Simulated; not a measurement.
**How far is this ZrC from the hull?**

Computed with DFT PBE, scalar-relativistic, plane waves, PAW. Settings: cutoff 420 eV, Γ-centred meshes spaced at most about 0.3 Å⁻¹, and about 0.25 Å⁻¹ or finer for metals (2π included), Gaussian smearing. No spin polarisation.

Formation energies are uncorrected and refer to the elements' standard structures at the same level.

All energies are static (0 K, no zero-point motion). The reference form of C is held partly by dispersion forces, which this level lacks.

The competitors are the elements and 2 reference phases of this chemical system (from databases or known types: Zr10C9, ZrC), relaxed at the same level; other known phases may be missing.

The candidate was reached from: random cell.

```
Zr C
1.0
     0.00000    4.82001    4.82001
     4.82001    0.00000    4.82001
     4.82001    4.82001    0.00000
Zr C
6 6
Direct
  0.75000 0.75000 0.75000
  0.50000 0.50000 0.50000
  0.12500 0.12500 0.12500
  0.12500 0.12500 0.62500
  0.12500 0.62500 0.12500
  0.62500 0.12500 0.12500
  0.62500 0.62500 0.62500
  0.62500 0.62500 0.12500
  0.62500 0.12500 0.62500
  0.12500 0.62500 0.62500
  0.00000 0.00000 0.00000
  0.25000 0.25000 0.25000
```

Problem. Is it stable, and against what?

Solution. Not the lowest form: another structure of the same formula lies lower. Its formation energy is 0.715 eV/atom. The lowest competing phase at this composition is this:

```csv
phase,space group,source,share of atoms,ΔE_f (eV/atom)
ZrC,Fm-3m (No. 225),textbook type,1.0000,-0.858
```

The candidate lies 1.57 eV/atom above this phase. The candidate matches no cell in the subsets of the Crystallography Open Database and the Materials Project at hand. A phase this far over the hull is unlikely to be made.
